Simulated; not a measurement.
## NiAs-type PaS

Computed with an electronic-structure code (plane waves, PAW, 420 eV cutoff): PBEsol, scalar-relativistic, collinear spin, Γ-centred 10×10×4 mesh, 0.05 eV Gaussian smearing. The datasets are the program's generated set soft_2.

Space group P6_3/mmc (No. 194). a = 3.448 Å, b = 3.448 Å, c = 7.795 Å, α = 90.00°, β = 90.00°, γ = 120.00°
| atom | site | symmetry | x | y | z |
| --- | --- | --- | --- | --- | --- |
| Pa | 2a | -3m. | 0.0000 | 0.0000 | 0.0000 |
| S | 2c | -6m2 | 0.3333 | 0.6667 | 0.2500 |

This is a trial structure: such lanthanide and actinide compounds mostly take the rock-salt structure.

Magnetic state: non-magnetic, site spin moments none.

The cell above was scaled in volume, and shape and atoms were relaxed at each volume within its symmetry. Energies are counted from the cell above.

```tsv
V (Å³/atom)	ΔE (meV/atom)	P (GPa)
19.26	13.3	5.6
19.67	3.2	2.6
20.07	0.0	0.0
20.47	3.1	-2.4
20.87	11.9	-4.6
```

Question: What do the points give for the equilibrium volume, the bulk modulus and its pressure derivative (third-order Birch–Murnaghan)?

Answer: V0 = 20.06 Å³/atom, B0 = 125 GPa, B0′ = 4.2.

B0·V0 = 125.3 GPa × 20.06 Å³ = 15.69 eV/atom sets the scale: near the minimum ΔE ≈ ½ B0 V0 x², with x = V/V0 − 1, and a pressure of 1.3 GPa squeezes the volume by about 1 %. At the ends of the curve: x = −4.0 % predicts 12.4 meV/atom and the run gives 13.3; x = +4.0 % predicts 12.7 meV/atom and the run gives 11.9. The lopsidedness is anharmonic: atoms resist being pushed together more than being pulled apart.

Spin–orbit coupling, which matters for such heavy elements, is left out. The run wasn't fully tested for a lower electronic state. The starting moments died out; a magnetic state reached from other starts isn't excluded. The run is a metal.

Time and hardware: 5 of the runs behind this (inputs of 4 atoms) took 13 to 16 s of wall time each (median 15 s), on 4 threads of Arm Neoverse V2. Launch command: `dft run input.yaml --threads 4 --pin off --max-ram 4096MiB --backend cpu --events-out ev --progress --plain --runs-dir out`. The hosts were shared, so the times are rough. The program was a development build.
